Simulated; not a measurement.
TiRe under strains and displacements

Method: DFT PBE, scalar-relativistic, plane waves, PAW.

Cutoff 420 eV; k points 12×12×12 on the computed 2-atom cell (Γ-centred); Gaussian smearing, width 0.10 eV; no spin polarisation.

Reference cell:

```
CELL_PARAMETERS angstrom
3.11800 0.00000 0.00000
0.00000 3.11800 0.00000
0.00000 0.00000 3.11800
ATOMIC_POSITIONS crystal
Ti 0.50000 0.50000 0.50000
Re 0.00000 0.00000 0.00000
```

Each variant moves atoms of this cell by the vectors given, if any (Å), and then applies a symmetric strain (tensor components, Cartesian axes). The reference cell isn't relaxed at this level. Energies are per atom at zero smearing, counted from the lowest variant. Pressure is positive in compression.

1. no strain; moves: Ti1 (0.283, 0.242, -0.045)
2. strain (xx yy zz yz xz xy, %) -0.95 -0.95 -0.95 -1.00 1.00 -1.00; moves: Ti1 (0.087, -0.087, 0.087); Re2 (-0.087, 0.087, -0.087)
3. strain (xx yy zz yz xz xy, %) -0.62 1.03 -0.33 -0.37 0.55 0.74; moves: Ti1 (-0.052, 0.030, -0.006); Re2 (0.052, -0.030, 0.006)
4. strain (xx yy zz yz xz xy, %) 2.99 1.21 2.43 0.00 -0.13 0.00; moves: Ti1 (-0.030, 0.000, -0.052); Re2 (0.030, 0.000, 0.052)

```tsv
variant	ΔE (meV/atom)	P (GPa)	largest force (eV/Å)	space group
1	303.4	10.38	3.47	P1
2	214.2	13.83	3.02	R3m
3	0.0	0.71	1.21	P1
4	39.0	-12.22	0.97	Pm
```

Spin–orbit coupling is left out, which can shift energies with elements as heavy as these.

Timing: 4 timed runs behind this (PBE single point; inputs of 2 atoms) took 14 to 86 s of wall time each, on one thread (processor not recorded). Launch command: `dft run input.yaml --threads 1 --pin off --max-ram 1331MiB --backend cpu --events-out ev --progress --plain --runs-dir out`. The program was a development build.
